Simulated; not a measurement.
**Question.** Each is relaxed and computed with PBEsol (plane waves, PAW). Which is the only metal?
A. SiO2, Pbcn (Si on 4c, O on 8d)
B. CdSiP2, chalcopyrite
C. KF, CsCl type
D. SiRu, CsCl type

**Answer.** D, SiRu, CsCl type. SiRu: metal; SiO2: gap 5.63 eV; CdSiP2: gap 1.24 eV (direct); KF: gap 6.65 eV (indirect). Not the usual ambient phase: SiO2, Pbcn (Si on 4c, O on 8d); KF, CsCl type. Standing as an ambient phase not checked: SiRu, CsCl type. All cells were relaxed under the symmetry of their starts (and spin orders); stability against distortions was not tested throughout. Rows with no word on spin ran without spin polarisation. Spin–orbit coupling is left out wherever it is not named.

Potentials: the later of the program's two PAW sets.
